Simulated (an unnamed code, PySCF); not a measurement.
A molecule has these computed properties:

| Item | Result |
|---|---|
| mean static polarisability (CAM-B3LYP/def2-TZVPD, PySCF; gas phase, geometry PBE0-D3(BJ)/def2-TZVPD) | 30.6 bohr³ |
| highest occupied level (CAM-B3LYP/def2-TZVPD, PySCF; gas phase, geometry PBE0-D3(BJ)/def2-TZVPD) | -11.13 eV |
| orbital gap (CAM-B3LYP/def2-TZVPD, PySCF; gas phase, geometry PBE0-D3(BJ)/def2-TZVPD) | 11.33 eV |
| highest occupied level (M06-2X/def2-TZVPD, PySCF; gas phase, geometry PBE0-D3(BJ)/def2-TZVPD) | -10.90 eV |
| dipole moment (CAM-B3LYP/def2-TZVPD, PySCF; gas phase, geometry PBE0-D3(BJ)/def2-TZVPD) | 0.49 D |
| mean static polarisability (M06-2X/def2-TZVPD, PySCF; gas phase, geometry PBE0-D3(BJ)/def2-TZVPD) | 30.2 bohr³ |
| dipole moment (M06-2X/def2-TZVPD, PySCF; gas phase, geometry PBE0-D3(BJ)/def2-TZVPD) | 0.55 D |
| orbital gap (M06-2X/def2-TZVPD, PySCF; gas phase, geometry PBE0-D3(BJ)/def2-TZVPD) | 10.80 eV |
| atomisation energy De (CCSD(T)/CBS(def2-TZVPPD,def2-QZVPPD), the unnamed code; geometry B3LYP-D3(BJ)/def2-TZVP (unnamed code). Frozen core, no spin-orbit coupling) | 786.0 kJ/mol |

Identify it.
A) HBeBr (SMILES [BeH][Br])
B) HBeCl (SMILES [BeH][Cl])
C) H3BeN (SMILES [BeH][NH2])
D) CH3Cl2Si⁺, a cation (SMILES C[Si+](Cl)Cl)

B, HBeCl (SMILES [BeH][Cl]). The others differ: H3BeN (SMILES [BeH][NH2]) has highest occupied level -8.87 eV (M06-2X/def2-TZVPD, PySCF; gas phase, geometry TPSSh-D3(BJ)/def2-TZVPD) and orbital gap 8.99 eV (M06-2X/def2-TZVPD, PySCF; gas phase, geometry TPSSh-D3(BJ)/def2-TZVPD); the cation CH3Cl2Si⁺ (SMILES C[Si+](Cl)Cl) has mean static polarisability 57.2 bohr³ (CAM-B3LYP/def2-TZVPD, PySCF; gas phase, geometry r2SCAN-D4/def2-SVP) and highest occupied level -16.58 eV (CAM-B3LYP/def2-TZVPD, PySCF; gas phase, geometry r2SCAN-D4/def2-SVP); HBeBr (SMILES [BeH][Br]) has mean static polarisability 38.0 bohr³ (CAM-B3LYP/def2-TZVPD, PySCF) and dipole moment 0.39 D (CAM-B3LYP/def2-TZVPD, PySCF).

The unnamed code is a quantum-chemistry and plane-wave program.
